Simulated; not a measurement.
Formation energies in the Ga–O system, lowest calculated structure of each composition. These are PBE (plane waves to 420 eV, PAW, scalar-relativistic) values and carry that method's errors. Element references, the lowest calculated here: Ga (Cmce), O (C2/m, ferromagnetic, forced by one molecule a cell; α-O2 is antiferromagnetic); gases are represented by their molecular solids.

| phase | x(O) | space group | E_f (eV/atom) |
|---|---|---|---|
| Ga | 0.000 | Cmce | 0.00 |
| Ga2O | 0.333 | Pn-3m | -0.23 |
| GaO | 0.500 | P6₃mc | -1.00 |
| Ga2O3 | 0.600 | C2/m | -1.81 |
| O | 1.000 | C2/m | 0.00 |

Construct the convex hull: which compounds lie on it, and how far above it are the others?

For GaO, Ga2O a lower structure may exist, so the energies are upper bounds and are not judged. On the hull: Ga2O3. GaO 0.51; Ga2O 0.78 eV/atom above.

Hull of the energies calculated here, no anion corrections, zero temperature, no zero-point energy; an uncalculated phase could lie lower. Values are rounded to 0.01 eV/atom. Not shown to be the ambient phase of their composition (a lower form may be missing, and a cell relaxed within its start's symmetry can be a saddle point): GaO (P6₃mc), Ga2O (Pn-3m). The compounds carry no spin polarisation.
